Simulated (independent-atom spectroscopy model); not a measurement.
## Microprobe k-ratios of TiBe₂

Material: TiBe₂, density 3.282 g/cm³ (from a DFT-relaxed cell). Simulated microprobe data: single-scattering Monte Carlo (8000 tracks, Dirac elastic cross sections, Joy-Luo stopping), k-ratios against notional pure-element standards, absorption on the way out, no fluorescence or Coster-Kronig feeding. H to Be give no line.

Beam 20 keV at normal incidence, take-off angle 40°.

```
 line  mass share (%)  k-ratio  k / mass fraction  escaping fraction  mean depth (nm)
Ti Kα            72.7    0.698               0.96               0.97              840
```

Run: 0.73 s of CPU time on 1 thread of Intel(R) Xeon(R) Processor @ 2.60GHz (shared host), peak memory 0.87 GiB. The time includes the standards where they had not yet been cached.
